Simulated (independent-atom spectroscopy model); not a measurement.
## X-ray reflectivity of WO₃ / SiC

Simulated: specular X-ray reflectivity by Parratt recursion with Névot-Croce roughness and Henke factors; no beam divergence or background; θ is the grazing angle of incidence, not 2θ. Photon energy 8047.8 eV; layers from the top.

| layer | density (g/cm³) | thickness (nm) | roughness of its top (nm) |
| --- | --- | --- | --- |
| WO₃ | 7.06 | 4.35 | 0.68 |
| SiC | 3.21 | substrate | 0.8 |

| θ (°) | log₁₀ R |
| --- | --- |
| 0.1 | -0.02 |
| 0.15 | -0.03 |
| 0.2 | -0.04 |
| 0.25 | -0.08 |
| 0.3 | -0.55 |
| 0.35 | -0.81 |
| 0.4 | -1.03 |
| 0.45 | -1.23 |
| 0.5 | -1.42 |
| 0.55 | -1.61 |
| 0.6 | -1.80 |
| 0.65 | -2.00 |
| 0.7 | -2.21 |
| 0.75 | -2.43 |
| 0.8 | -2.66 |
| 0.85 | -2.90 |
| 0.9 | -3.16 |
| 0.95 | -3.43 |
| 1 | -3.68 |
| 1.05 | -3.89 |
| 1.1 | -4.02 |
| 1.15 | -4.08 |
| 1.2 | -4.09 |
| 1.25 | -4.11 |
| 1.3 | -4.13 |
| 1.35 | -4.18 |
| 1.4 | -4.24 |
| 1.45 | -4.32 |
| 1.5 | -4.41 |
| 1.55 | -4.52 |
| 1.6 | -4.65 |
| 1.65 | -4.79 |
| 1.7 | -4.95 |
| 1.75 | -5.12 |
| 1.8 | -5.30 |
| 1.85 | -5.49 |
| 1.9 | -5.68 |
| 1.95 | -5.86 |
| 2 | -6.03 |
| 2.05 | -6.17 |
| 2.1 | -6.28 |
| 2.15 | -6.38 |
| 2.2 | -6.46 |
| 2.25 | -6.54 |
| 2.3 | -6.62 |
| 2.35 | -6.71 |
| 2.4 | -6.81 |
| 2.45 | -6.92 |
| 2.5 | -7.04 |
| 2.55 | -7.18 |

The reflectivity stays below one half from 0.3° on. Away from its ends the grid shows no minima deeper than 0.02 in log₁₀ R, and log₁₀ R is -7.2 at 2.55°.
